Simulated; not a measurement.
Is this Si2W3 stable against decomposition?

Method: DFT PBE, scalar-relativistic, plane waves, PAW. Settings: cutoff 420 eV, Γ-centred meshes spaced at most about 0.3 Å⁻¹, and about 0.25 Å⁻¹ or finer for metals (2π included), Gaussian smearing. No spin polarisation.

The zero of energy is the elements' standard structures at the same level; no fitted shifts are applied.

These are static total energies at zero pressure. These runs have no spin–orbit coupling, which can matter for W.

The competitors are the elements and 4 reference phases of this chemical system (from databases or known types: Si2W, Si2W3, Si3W5, SiW), relaxed at the same level; other known phases may be missing.

The candidate was reached from: random cell.

```cif
data_structure
_symmetry_space_group_name_H-M 'P4/mmm'
_symmetry_Int_Tables_number 123
_cell_length_a 3.1629
_cell_length_b 3.1629
_cell_length_c 9.0709
_cell_angle_alpha 90.000
_cell_angle_beta 90.000
_cell_angle_gamma 90.000
_cell_volume 90.75
loop_
_atom_site_label
_atom_site_type_symbol
_atom_site_symmetry_multiplicity
_atom_site_Wyckoff_symbol
_atom_site_fract_x
_atom_site_fract_y
_atom_site_fract_z
_atom_site_occupancy
Si1 Si 2 f 0.50000 0.00000 0.00000 1
W1 W 2 g 0.00000 0.00000 0.22721 1
W2 W 1 b 0.00000 0.00000 0.50000 1
```

Task: Where does it stand against these competitors?

Result: Not stable. Its formation energy is 1.496 eV/atom. The lowest competing mixture at this composition is this:

```
phase       space group             source  share of atoms  ΔE_f (eV/atom)
    W                 -            element          0.4000           0.000
 Si2W  I4/mmm (No. 139)  Materials Project          0.6000          -0.339
```

The mixture lies at -0.203 eV/atom, and the candidate lies 1.70 eV/atom above it. The candidate matches no cell in the subsets of the Crystallography Open Database and the Materials Project at hand. A phase this far over the hull is unlikely to be made. It holds Si–Si nets (shortest 2.24 Å).
